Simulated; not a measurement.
### Question
SiC (rock salt, space group No. 225) is relaxed with the unnamed program at the PBEsol level (PAW). What lattice parameters of the conventional cell result?

### Answer
a = 4.033 Å.

### Question
Is it a metal or does it have a gap at this level?

### Answer
No gap at this level.

Space group Fm-3m (rock salt). This is a known high-pressure phase of the composition, computed here at zero pressure and temperature. Symmetry was held in the PBEsol relaxation; of distortions, only those at the zone centre were tested. Its formation energy is positive at this level, so the cell may be metastable or incomplete.

Potentials: the earlier of the program's two PAW sets. The files were generated under PBE; for other functionals the program regenerates the frozen cores, and for LDA and PBEsol the local potential too.
